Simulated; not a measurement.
Bulk modulus by a P(V) fit from PBEsol minus that from HSE06 (% of the latter), each on its own relaxed cell (plane waves, PAW; no spin–orbit coupling, no Hubbard U), over 35 phases of the class «halides»: what sign and size do you expect?

Mean 13 %, median 7 %, mean absolute 13 %; eight in ten lie between -1 and 35 %, and 86 % are above zero.

Some cases that may be named, with their rank among the 35 from the lowest: NaMgF3, cubic perovskite -2 % (rank 2); NaF, rock salt -1 % (rank 4); CsPbCl3, cubic perovskite 7 % (rank 16); CsPbBr3, cubic perovskite 8 % (rank 20); Cs2AgBiBr6, Fm-3m (Bi on 4a, Ag on 4b, Cs on 8c, Br on 24e) 27 % (rank 27).

The phases are those computed here (of each formula those with measured values and the lowest at some level), not a balanced benchmark, and neither functional is the truth. Pairs that end in unlike spin orders or unlike minima (c/a over 6 % apart, 30 % for weakly bound crystals), magnets with 4f shells, solids of gases and phases set aside for tests are left out.

1 of the phases carry moments, in the orders computed and without U.

Not the usual ambient phase: CsPbCl3, cubic perovskite; CsPbBr3, cubic perovskite. Standing as an ambient phase not checked: NaMgF3, cubic perovskite. Unstable at this level: NaMgF3, cubic perovskite with PBEsol. All cells were relaxed under the symmetry of their starts (and spin orders); stability against distortions was not tested throughout. Named crystals with no word on spin ran without spin polarisation. Scalar-relativistic: spin–orbit coupling is off unless named, which matters more the heavier the elements.

Potentials: the later of the program's two PAW sets.

The program is a plane-wave DFT code.
